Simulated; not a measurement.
Formation energies in the Bi–Se system, lowest calculated structure of each composition. All values below come from PBEsol (plane waves to 420 eV, PAW, scalar-relativistic). Element references, the lowest calculated here: Bi (R-3m), Se (P3₁21).

| phase | x(Se) | space group | E_f (eV/atom) |
|---|---|---|---|
| Bi | 0.000 | R-3m | 0.00 |
| BiSe | 0.500 | F-43m | 0.11 |
| Bi2Se3 | 0.600 | R-3m | -0.38 |
| Se | 1.000 | P3₁21 | 0.00 |

Q: Construct the convex hull: which compounds lie on it, and how far above it are the others?

A: For BiSe a lower structure may exist, so the energies are upper bounds and are not judged. On the hull: Bi2Se3. BiSe 0.43 eV/atom above.

Hull of the energies calculated here, no anion corrections, zero temperature, no zero-point energy; an uncalculated phase could lie lower. Values are rounded to 0.01 eV/atom. Not shown to be the ambient phase of their composition (a lower form may be missing, and a cell relaxed within its start's symmetry can be a saddle point): BiSe (F-43m). Spin-orbit coupling is missing from these energies, which matters for elements this heavy. The compounds carry no spin polarisation.
